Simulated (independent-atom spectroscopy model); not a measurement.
**Rb₃Sc₂Br₉: X-ray fluorescence**

Material: Rb₃Sc₂Br₉, density 3.681 g/cm³ (from a DFT-relaxed cell). Simulated primary fluorescence of a thick homogeneous sample (Sherman equation, xraylib cascade cross sections); no secondary enhancement or detector response. Only a fixed set of main lines is modelled (Kα, Kβ; from Sc Lℓ, Lη, Lα, Lβ1-4,6,15, Lγ1-3; from Gd Mα and Mβ, which are rough), and Siegbahn partners within 80 eV are merged at their weighted mean. Lines under 1 keV or 0.3 % are left out.

Conditions: 17.479 keV photons, incidence 90°, take-off 30° from the surface.

```csv
energy (keV),assignment,relative intensity,depth (μm)
11.908,"Br Kα1,2",100.0,19
13.290,"Br Kβ1,3",17.4,22
13.375,"Rb Kα1,2",48.9,22
13.469,Br Kβ2,1.3,22
14.958,"Rb Kβ1,3",3.9,11
15.185,Rb Kβ2,0.46,12
```

The depth is the 1/e sampling depth of each line in this geometry.

No peak is listed for Sc: its lines are not excited, lie outside the range or fall under the cut.
